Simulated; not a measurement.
**YGaI: what symmetry allows forces and stress to be**

```xyz
6
Lattice="4.0060 0.0000 0.0000 -2.0030 3.4779 0.0146 0.0000 0.0490 11.8115" Properties=species:S:1:pos:R:3 pbc="T T T"
Y     0.0000    0.1356    9.9194
Y     0.0000   -0.0866    1.8921
Ga    0.0000    2.4627   11.3964
Ga    2.0030    1.0641    0.4297
I     2.0030    1.1069    8.0525
I     0.0000    2.4200    3.7736
```

Level of theory: DFT PBE, scalar-relativistic, plane waves, PAW.

Cutoff 420 eV; k points 12×12×4 on the computed 6-atom cell (Γ-centred); Gaussian smearing, width 0.10 eV; no spin polarisation.

This distorted cell has space group C2/m, with 4 operations.

Task: Without a calculation: in which directions can each atom feel a force?

Result: A force must be left unchanged by every operation that keeps its atom in place, so it lies in the space that those operations leave fixed. Atoms that the group maps onto each other feel forces of one size.
```json
{"atom": "Y1", "site symmetry": "m", "operations at the site": "2", "equivalent to atom": "1", "allowed force (Cartesian)": "in the plane normal to (1.00, 0.00, 0.00)"}
{"atom": "Y2", "site symmetry": "m", "operations at the site": "2", "equivalent to atom": "1", "allowed force (Cartesian)": "in the plane normal to (1.00, 0.00, 0.00)"}
{"atom": "Ga3", "site symmetry": "m", "operations at the site": "2", "equivalent to atom": "3", "allowed force (Cartesian)": "in the plane normal to (1.00, 0.00, 0.00)"}
{"atom": "Ga4", "site symmetry": "m", "operations at the site": "2", "equivalent to atom": "3", "allowed force (Cartesian)": "in the plane normal to (1.00, 0.00, 0.00)"}
{"atom": "I5", "site symmetry": "m", "operations at the site": "2", "equivalent to atom": "5", "allowed force (Cartesian)": "in the plane normal to (1.00, 0.00, 0.00)"}
{"atom": "I6", "site symmetry": "m", "operations at the site": "2", "equivalent to atom": "5", "allowed force (Cartesian)": "in the plane normal to (1.00, 0.00, 0.00)"}
```

That leaves 6 independent force components of 18. A relaxation in this cell that keeps the symmetry moves the atoms in these directions alone.

Task: And the stress tensor?

Result: It must be invariant under the point group, which leaves 4 independent components: xz, xy vanish.

Task: Do the computed values obey this?

Result: Yes. Forces (eV/Å):
```
Y1   0.000 -0.575 -0.288
Y2   0.000  0.575  0.288
Ga3  0.000 -1.768  0.792
Ga4  0.000  1.768 -0.792
I5   0.000  0.582 -1.398
I6   0.000 -0.582  1.398
```

Stress (GPa, compression positive, xx yy zz yz xz xy): 11.67 10.69 10.73 -0.63 0.00 0.00. The program imposes the same operations on density, forces and stress, so this confirms the analysis and is no independent test of the calculation.

 The cell holds layers, and where no dispersion correction was added their binding is poorly described.

The PBE single point behind this (6 atoms in its input) took 73 s (wall time) on one thread (processor not recorded). The program was a development build.
